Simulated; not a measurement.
# From formation energies to a reaction energy: LiCa3

All numbers below come from DFT PBE, scalar-relativistic, plane waves, PAW. Settings: cutoff 420 eV, Γ-centred meshes spaced at most about 0.3 Å⁻¹, and about 0.25 Å⁻¹ or finer for metals (2π included), Gaussian smearing. No spin polarisation.

The zero of energy is the elements' standard structures at the same level; no fitted shifts are applied.

Temperature and zero-point effects are left out.

A trial structure of LiCa3 (reached from: Na3Hg type (Fm-3m); relaxed: space group Fm-3m (No. 225), a = 8.450 Å) has a formation energy of 0.080 eV/atom. At its composition the lowest mixture among the elements and 2 reference phases computed alike (others may be missing) consists of these:

```
           phase             source  ΔE_f (eV/atom)
      Ca (solid)            element           0.000
Li2Ca (P6_3/mmc)  Materials Project          -0.020
```

Problem. Write the balanced decomposition and find its energy per atom, per formula unit and per mole of formula units.

Solution. Balancing Li and Ca gives 2 LiCa3 → 5 Ca + Li2Ca. The left side holds 8 atoms, and the products take 5/8 (Ca) and 3/8 (Li2Ca) of them. The mixture therefore lies at 5/8 × (0.000) + 3/8 × (-0.020) = -0.008 eV/atom. The reaction energy is -0.008 − (0.080) = -0.088 eV/atom. Times 4 atoms that is -0.352 eV per LiCa3, and times 96.485 it is -34 kJ per mole of LiCa3. Decomposition is downhill, so the trial structure is unstable against this mixture.
